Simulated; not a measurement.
YOF:
Space group P4/nmm, origin choice 1 (No. 129); a = b = 3.811 Å, c = 5.422 Å, α = β = γ = 90.00°

```csv
atom,site,symmetry,x,y,z
Y,2c,4mm,0.0000,0.5000,0.2887
O,2b,-4m2,0.5000,0.5000,0.5000
F,2a,-4m2,0.0000,0.0000,0.0000
```

Relaxed at zero pressure with DFT-PBEsol with PAW potentials.

Question: The volume is lowered by 6 % and shape and atoms relax at that volume. What pressure results, and how do the axes share the change?

Answer: 9.6 GPa; a -1.9 %, b -1.9 %, c -2.3 %; the energy rises by 22 meV/atom.

Question: The gap sampled on the k-mesh is 5.05 eV before. And after?

Answer: 5.28 eV.

Question: Give the new structure.

Answer: 
Space group P4/nmm, origin choice 1 (No. 129); a = b = 3.7371 Å, c = 5.2992 Å, α = β = γ = 90.00°

| atom | site | symmetry | x | y | z |
|---|---|---|---|---|---|
| Y | 2c | 4mm | 0.0000 | 0.5000 | 0.2851 |
| O | 2b | -4m2 | 0.5000 | 0.5000 | 0.5000 |
| F | 2a | -4m2 | 0.0000 | 0.0000 | 0.0000 |

The phase is kept; no other phase was compared at this pressure.

The workflow started from a Materials Project entry (that database holds measured and hypothetical structures alike); the Crystallography Open Database copy checked does not list it. COD files the formula under space group No. 166, so this cell is another polymorph or a model. Its standing as an ambient phase is unchecked. The PBEsol relaxation kept the symmetry of its start; whether a distortion lowers the energy is not shown. No spin polarisation was allowed. Scalar-relativistic: spin–orbit coupling is off unless named, which matters more the heavier the elements.

Potentials: the later of the program's two PAW sets.
